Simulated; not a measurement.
## Sn3Te2Se: balancing the decomposition

Theory: DFT PBE, scalar-relativistic, plane waves, PAW. Settings: cutoff 420 eV, Γ-centred meshes spaced at most about 0.3 Å⁻¹, and about 0.25 Å⁻¹ or finer for metals (2π included), Gaussian smearing. No spin polarisation.

Energies over the elements count from the elements' standard structures at the same level, with no fitted energy shifts. The references include grey tin.

These are static total energies at zero pressure. No dispersion correction is applied, so the spacing and binding between layers, chains or molecules are poorly described (SnSe Pnma). Spin–orbit coupling, which can matter for Te, is left out. The reference forms of Se and Te are held partly by dispersion forces, which this level lacks.

A trial structure of Sn3Te2Se (reached from: random cell; relaxed: space group P6/mmm (No. 191), a = 5.682 Å, c = 6.180 Å) has a formation energy of 0.080 eV/atom. At its composition the lowest mixture among the elements and 9 reference phases computed alike (others may be missing) consists of these:

```
       phase             source  ΔE_f (eV/atom)
 SnSe (Pnma)  Materials Project          -0.438
SnTe (Fm-3m)  Materials Project          -0.288
```

Q: Write the balanced decomposition and find its energy per atom, per formula unit and per mole of formula units.

A: Balancing Sn, Te and Se gives Sn3Te2Se → SnSe + 2 SnTe. The left side holds 6 atoms, and the products take 2/6 (SnSe) and 4/6 (SnTe) of them. The mixture therefore lies at 2/6 × (-0.438) + 4/6 × (-0.288) = -0.338 eV/atom. The reaction energy is -0.338 − (0.080) = -0.418 eV/atom. Times 6 atoms that is -2.508 eV per Sn3Te2Se, and times 96.485 it is -242 kJ per mole of Sn3Te2Se. Decomposition is downhill, so the trial structure is unstable against this mixture.
